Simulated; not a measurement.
Input file for the program:

Input:
```yaml
crystal:
  lattice:
    - [4.7028215029, 2.7151752607, 1.0318560009]
    - [-4.7028215029, 2.7151752607, 1.0318560009]
    - [0.0, -5.4303505213, 1.0318560009]
  atoms:
    - { symbol: Ni, position: [0.6616427192, 0.3970820569, 0.3970820569] }
    - { symbol: Ni, position: [0.3970820569, 0.6616427192, 0.3970820569] }
    - { symbol: Ni, position: [0.3970820569, 0.3970820569, 0.6616427192] }
    - { symbol: S, position: [0.7817890239, 0.1189220715, 0.1189220715] }
    - { symbol: S, position: [0.1189220715, 0.7817890239, 0.1189220715] }
    - { symbol: S, position: [0.1189220715, 0.1189220715, 0.7817890239] }
kpoints:
  mp_grid: { grid: [14, 14, 14] }
  band_path:
    path:
      - [[0.0, 0.0, 0.0], [0.5, 0.0, 0.0], [0.5, -0.5, 0.5], [0.1907375042, -0.8092624958, 0.1907375042]]  # Γ-L-T-P_0
      - [[0.1907375042, 0.1907375042, 0.1907375042], [0.0, 0.0, 0.0], [0.5, -0.5, 0.0]]  # P_2-Γ-F
    npoints: 22
basis: { xc_grid: 2 }
hamiltonian:
  xc: pbesol
  pseudopotentials: { kind: paw }
scf:
  n_extra_bands: 12
  convergence: { dr2_threshold: 0.0000000001 }
  occupations: { method: gaussian, width: 0.05 }
checkpoint: { write: metal.run }
output:
  forces: true
  stress: true
  eigenvalues: true
  cutoff_correction: 700 eV
  dos:
    e_range: [-15.0, 12.0]
    de: 0.05
    nscf_kmesh: { grid: [21, 21, 21] }
    projected: { site_lists: { cell: [Ni, S] } }
```

Output (shortened):

```
Pseudopotential: Ni, paw, valence charge 18
Pseudopotential: S, paw, valence charge 6
Functional definition: PBEsol
Crystal: 6 atoms, lattice volume = 79.055 Å³
Basis set: ecut = 420 eV, 1551 PW (Γ), exchange–correlation on 80×80×80 points (8 copies of the dense FFT grid, shifted against one another)
Bands: 48, of which v1, the nominal top of the filled ones, is band 36 counted from 1 (35 counted from 0)
Symmetry: 6 space group operations
Space group: R3m (ITA 160), of the structure as read, at distance tolerance 4.3e-5 Å
k-points: 288 of 2744 (time reversal used)
SCF iter   1: F=—  HF=-20072.452319 eV  |F-HF|=—  |Δ(HF+E_count)|=         —  Δρ=1.76e-2  dr2=1.37e-1  ethr=1.77e-3  ⟨swp⟩=5.6  Hψ=54399  notcnv=0  defer=514
preconditioner: auto → Kerker (q_TF=auto, 2.686 Å⁻¹)
SCF iter   2: F=—  HF=-20072.425765 eV  |F-HF|=—  |Δ(HF+E_count)|=   2.66e-2  Δρ=5.21e-3  dr2=1.78e-2  ethr=1.90e-4  ⟨swp⟩=2.3  Hψ=22100  notcnv=0  defer=1655
SCF iter   3: F=—  HF=-20072.422224 eV  |F-HF|=—  |Δ(HF+E_count)|=   3.54e-3  Δρ=1.56e-3  dr2=2.99e-3  ethr=2.47e-5  ⟨swp⟩=2.3  Hψ=19411  notcnv=0  defer=1655
SCF iter   4: F=—  HF=-20072.421403 eV  |F-HF|=—  |Δ(HF+E_count)|=   8.21e-4  Δρ=4.31e-4  dr2=2.83e-4  ethr=4.15e-6  ⟨swp⟩=2.0  Hψ=18549  notcnv=0  defer=1655
SCF iter   5: F=—  HF=-20072.421377 eV  |F-HF|=—  |Δ(HF+E_count)|=   2.66e-5  Δρ=1.89e-4  dr2=2.23e-5  ethr=3.93e-7  ⟨swp⟩=2.0  Hψ=19065  notcnv=0  defer=1655
SCF iter   6: F=—  HF=-20072.421384 eV  |F-HF|=—  |Δ(HF+E_count)|=   7.00e-6  Δρ=9.56e-5  dr2=7.79e-6  ethr=3.09e-8  ⟨swp⟩=2.0  Hψ=20355  notcnv=0  defer=1655
SCF iter   7: F=—  HF=-20072.421382 eV  |F-HF|=—  |Δ(HF+E_count)|=   1.44e-6  Δρ=2.00e-5  dr2=4.53e-7  ethr=1.08e-8  ⟨swp⟩=1.3  Hψ=14222  notcnv=0  defer=1655
SCF iter   8: F=—  HF=-20072.421383 eV  |F-HF|=—  |Δ(HF+E_count)|=   8.25e-7  Δρ=9.37e-6  dr2=4.66e-8  ethr=6.30e-10  ⟨swp⟩=2.0  Hψ=19117  notcnv=0  defer=1655
SCF iter  11: F=-20072.421383 eV  HF=-20072.421383 eV  |F-HF|=0.00e0  |Δ(HF+E_count)|=  2.18e-11  Δρ=1.57e-7  dr2=1.24e-11  ethr=1.00e-12  ⟨swp⟩=9.2  Hψ=63533  notcnv=0
SCF 1 converged in 11 iterations: F = -20072.421383 eV  dr2 = 1.24e-11
NSCF: frozen V_eff on 112 k-points
NSCF: frozen V_eff on 891 k-points
SCF converged after 11 iterations
Free energy (F): -20072.421383 eV
Harris-Foulkes:  -20072.421383 eV  (|F-HF|=0.00e0)
Internal energy: -20072.418183 eV  (E = F + TS)
E sigma→0 (E₀):  -20072.419783 eV
Entropy (-TS):   -0.003200 eV (-0.533 meV/atom)
Estimated correction to a cutoff of 700 eV: -0.009437 eV
Fermi energy:    13.354351 eV
--- Per-component energies (eV) ---
  E_band       = -1040.374985
  E_kinetic    = 1176.628673
  E_local      = -13925.570535  (includes V_loc(G=0)·N_el)
  E_nonlocal   = 2001.482410
  E_hartree    = 5947.056564
  E_xc         = -544.671957
  E_vxc        = -594.151139  (∫ρ·V_xc dr)
  E_paw        = -6541.622747  (= ΣΔE_a)
  E_vpaw       = -1592.878911  (= ΣTr[D̂ρ^β])
  E_aug_tail   = 0.001545  (compensation charges beyond the density's cutoff)
  E_ewald      = -8186.499851
  E_core_change = 0.777714  (= ΣΔE_core)
  E_smearing   = -0.003200  (= −TS)
  E_closure    =  0.000000  (closes the sum)
  Σ components = -20072.421383   (vs F -20072.421383, Δ=0.00e0)
  [band-id]    e_kinetic+e_local+e_nonlocal+2·e_hartree+e_vxc+e_vpaw+e_augmentation_tail = -1040.374830   (vs E_band -1040.374985, Δ=1.55e-4)
--- Forces (eV/Å), atoms counted from 1 ---
  atom   1  Ni     0.00012682     0.00007322    -0.00121624
  atom   2  Ni    -0.00012682     0.00007322    -0.00121624
  atom   3  Ni     0.00000000    -0.00014644    -0.00121624
  atom   4  S      0.00093716     0.00054107     0.00121624
  atom   5  S     -0.00093716     0.00054107     0.00121624
  atom   6  S      0.00000000    -0.00108214     0.00121624
  max |Σ_I F_I| component: 6.99e-9 eV/Å
--- Stress (GPa, compression-positive) ---
        0.010546       0.000000       0.000000
        0.000000       0.010546       0.000000
        0.000000       0.000000       0.003575
  P = ⅓ Tr σ = 0.0082 GPa (0.082 kbar)
--- Band table (eV; the first three rows and the last of 288) ---
  k-point 0: bands = ["-90.1135", "-90.1046", "-90.1046", "-50.7508", "-50.7508", "-50.7189", "-50.7082", "-50.6991", "-50.6991", "-50.5982", "-50.5262", "-50.5262", "-2.7997", "-0.4983", "-0.4983", "6.4448", "6.4690", "6.4690", "7.4786", "8.9474", "8.9474", …
  k-point 1: bands = ["-90.1134", "-90.1046", "-90.1046", "-50.7508", "-50.7507", "-50.7189", "-50.7087", "-50.6996", "-50.6996", "-50.5981", "-50.5262", "-50.5262", "-2.7322", "-0.4753", "-0.4697", "6.3380", "6.4985", "6.6823", "7.5508", "8.8242", "8.8272", …
  k-point 2: bands = ["-90.1134", "-90.1045", "-90.1045", "-50.7506", "-50.7506", "-50.7187", "-50.7101", "-50.7009", "-50.7009", "-50.5980", "-50.5261", "-50.5261", "-2.5338", "-0.4095", "-0.3871", "6.3159", "6.5929", "7.0015", "7.7383", "8.4766", "8.5194", …
  k-point 287: bands = ["-90.1130", "-90.1042", "-90.1042", "-50.7499", "-50.7499", "-50.7181", "-50.7175", "-50.7085", "-50.7085", "-50.5973", "-50.5258", "-50.5258", "-0.2773", "-0.2438", "-0.2438", "5.6393", "6.1083", "6.1083", "7.3949", "7.9712", …
```

Cost: very roughly 7 core-minutes on shared cores.

The first step of the workflow began from a Materials Project structure, measured or hypothetical; the Crystallography Open Database files this formula in space group No. 160, but the cells were not matched. Whether it is the stable phase at ambient conditions was not checked. Symmetry was held in the PBEsol relaxation; whether a distortion lowers the energy is not shown. No spin polarisation was allowed.

Potentials: the later of the program's two PAW sets.

The program is a plane-wave DFT code.
